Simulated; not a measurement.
**Fields on a plane of ScAu (CsCl type)**

```
ScAu
1.0
    3.31979     0.00000     0.00000
    0.00000     3.31979     0.00000
    0.00000     0.00000     3.31979
Sc Au
1 1
Direct
  0.50000   0.50000   0.50000
  0.00000   0.00000   0.00000
```

The slice is a {110} plane (indices of the conventional cell) through the point (0.500, 0.500, 0.500) (fractional), spanned by u = [100] and v = [011] in vectors of this cell: u (3.32 Å) and v (4.69 Å, at 90° to u). It covers one period; positions are fractions (u, v).

Atoms on it: Sc at (0.00, 0.00); Au at (0.50, 0.50).

The numbers are results of LDA (plane waves to 420 eV, PAW, scalar-relativistic), not measurements. k mesh 14×14×14. Near the nuclei the fields are pseudised (PAW); where an atom keeps semicore shells as valence, they peak there. ScAu is run without spin polarisation. ScAu was relaxed with its symmetry unable to fall. Spin-orbit coupling is left out, though Au is heavy.

```
|xxxxxxxxxx::**##**::xxxxxxxx|
|xxxxxxxx  ==**##**==  xxxxxx|
|xxxxxx  ::++##%%##++::  xxxx|
|xxxx  ..==**######**==..  xx|
|::::--==++==------==++==--::|
|******++::  xxxxxx  ::++****|
|%%%%**--  xxxxxxxxxx  --**%%|
|@@%%**  xxxxxxxxxxxxxx  **%%|
|@@%%++xxxxxxxxxxxxxxxxxx++%%|
|@@%%==xxxxxxxxxxxxxxxxxx==%%|
|@@%%++xxxxxxxxxxxxxxxxxx++%%|
|@@%%**  xxxxxxxxxxxxxx  **%%|
|%%%%**--  xxxxxxxxxx  --**%%|
|******++::  xxxxxx  ::++****|
|::::--==++==------==++==--::|
|xxxx  ..==**######**==..  xx|
|xxxxxx  ::++##%%##++::  xxxx|
|xxxxxxxx  ==**##**==  xxxxxx|
|xxxxxxxxxx::**##**::xxxxxxxx|
|xxxxxxxxxx..++**++..xxxxxxxx|
```
Scale: ten equal steps from 2.00 (start of ' ') to 10.90 (end of '@'), in the order ' .:-=+*#%@'. Values: electrostatic potential energy of an electron, from the cell's mean, in eV. The map has 14 points along u (two characters each, u = 0 at the left) and 20 along v (v = 0 in the bottom row). Points within 1 Å of a nucleus are blanked (x), as the pseudised field means little there. Values under 2 eV are set to 2. The zero, the cell's mean, hangs on the PAW cores.

```
|xx98100100189x|
|x9960012100699|
|99610134310169|
|32112344432112|
|00124444444210|
|12344444444432|
|33444566654443|
|3334567x765433|
|333467xxx76433|
|33346xxxxx6433|
|333467xxx76433|
|3334567x765433|
|33444566654443|
|12344444444432|
|00124444444210|
|32112344432112|
|99610134310169|
|x9960012100699|
|xx98100100189x|
|xxx920010029xx|
```
Scale: ten equal steps from 0.05 (start of '0') to 0.74 (end of '9'), in the order '0123456789'. Values: electron localisation function (ELF). The map has 14 points along u (one character each, u = 0 at the left) and 20 along v (v = 0 in the bottom row). Points within 0.5 Å of a nucleus are blanked (x), as the pseudised field means little there.

* **Density on the Sc–Au line (2.88 Å) at its density minimum, 1.3 Å from Sc**: 0.22 e/Å³
* **ELF at that point**: 0.2
